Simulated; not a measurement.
The relaxed structure here is a generated cell of TaAs: the first start was made by placing the elements on the sites of a structure type, and the end was not matched to a known phase here, so it may be hypothetical. Known forms of TaAs include space group No. 109.

A relaxed structure of TaAs. All values below come from r2SCAN (plane waves to 500 eV, PAW, scalar-relativistic).

```xyz
6
Lattice="5.6385 0.0000 0.0000 -2.8193 4.8831 0.0000 0.0000 0.0000 4.2247" Properties=species:S:1:pos:R:3 pbc="T T T"
Ta     2.8193     0.0000     0.0000
Ta     1.4096     2.4415     0.0000
Ta    -1.4096     2.4415     0.0000
As     0.0000     0.0000     0.0000
As     0.0000     3.2554     2.1124
As     2.8193     1.6277     2.1124
```

Q: Find the space group and the Wyckoff positions (tolerance 0.01 Å).

A: Space group P6/mmm (No. 191); a = 5.639 Å, b = 5.639 Å, c = 4.225 Å, α = 90.00°, β = 90.00°, γ = 120.00°

```json
[
 {"atom": "Ta", "site": "3f", "symmetry": "mmm", "x": "0.0000", "y": "0.5000", "z": "0.0000"},
 {"atom": "As", "site": "1a", "symmetry": "6/mmm", "x": "0.0000", "y": "0.0000", "z": "0.0000"},
 {"atom": "As", "site": "2d", "symmetry": "-6m2", "x": "0.3333", "y": "0.6667", "z": "0.5000"}
]
```

This is the AFLOW prototype AB_hP6_191_f_ad (B35, as in CoSn).

Q: Give the shortest distances between elements (the closest pairs, up to four, under 3.6 Å).

A: As–Ta 2.67 Å; Ta–Ta 2.82 Å; As–As 3.26 Å.

```yaml
volume_per_atom: 19.39 Å³
band_gap: zero (metallic)
Density of states at the Fermi level: about 0.44 states/eV/atom (0.05 eV Fermi–Dirac broadening, 10×10×11 k-mesh)
```

No spin polarisation in the result.

The run could not lose the symmetry of its start; a randomly shaken copy of 12 atoms returns to this structure.

All atoms sit on sites fixed by symmetry, so only the cell could relax.
